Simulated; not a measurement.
# CmIr, relaxed from a CuAu-type start to space group Pm-3m (read at 0.02 Å)

Method: PBE, scalar-relativistic; collinear spin; PAW, 420 eV, Γ-centred 10×10×10 mesh, 0.05 eV Gaussian smearing; PAW files: the program's generated set soft_2.

```yaml
crystal:
  lattice:
    - [3.47851, 0.00000, 0.00000]
    - [0.00000, 3.47851, 0.00000]
    - [0.00000, 0.00000, 3.48374]
  atoms:
    - { symbol: Cm, position: [0.00000, 0.00000, 0.00000] }
    - { symbol: Ir, position: [0.50000, 0.50000, 0.50000] }
```

The structure was built from a prototype; whether the compound forms in it isn't claimed.

The geometry is fixed. Moments are started on Cm in several ways. q is the propagation vector of an order in a doubled cell, in units of this cell's reciprocal vectors; doubled cells take an equivalent mesh or are counted from a ferromagnetic run in the same cell, unless said otherwise. Energies count from the first row, the state in which the cell was relaxed.

The starts:
- ferromagnetic
- no spin polarisation
- antiparallel, q = (0, 0, 1/2)
- antiparallel, q = (0, 1/2, 0)
- antiparallel, q = (0, 1/2, 1/2)

Problem. Which start ends lowest?

Solution. Lowest: antiparallel, q = (0, 1/2, 1/2).

```tsv
start	largest typed moment (μB)	ΔE (meV/atom)	gap on the mesh (eV)	P (GPa)	final spin moments (μB)
ferromagnetic	7.35	0.0	metal	0.0	Cm 6.69; Ir -0.22
no spin polarisation	0.00	2215.6	metal	-15.4	none
antiparallel, q = (0, 0, 1/2)	7.00	9.1	metal	-0.4	Cm 6.60, -6.60
antiparallel, q = (0, 1/2, 0)	7.00	9.0	metal	-0.4	Cm 6.60, -6.60
antiparallel, q = (0, 1/2, 1/2)	7.00	-1.8	metal	-0.5	Cm 6.62, -6.62
```

The next distinct energy lies only 1.8 meV/atom above the lowest at one geometry; relaxing each state, or a finer mesh, could change the order.

The program noted a lower state or an instability beside: antiparallel, q = (0, 0, 1/2); antiparallel, q = (0, 1/2, 0). The lower rows of the table may be what it saw.

The row without spin polarisation prices the pairing of the open shell's electrons, not a magnetic ordering energy.

Only orders that fit these small cells were tried, so the real crystal's order may be another.

Without a U the 5f levels of Cm lie too near the Fermi level, so their share of the states there, and what hangs on it, is overstated. Spin–orbit coupling is left out. Site moments are of spin, integrated over atomic spheres.

The open shells may stand above their lowest state.

Timing: 7 of the runs behind this (inputs of 2 to 4 atoms) took 3.6 to 45 s of wall time each (median 32 s), on 2 threads (processor not recorded). Of these: PBE single point (5 runs, 2 to 4 atoms), 3.6 to 45 s each; PBE fixed-volume relaxation (2 atoms), 32 s. The times give a sense of scale, and aren't a controlled comparison. The program was a development build.
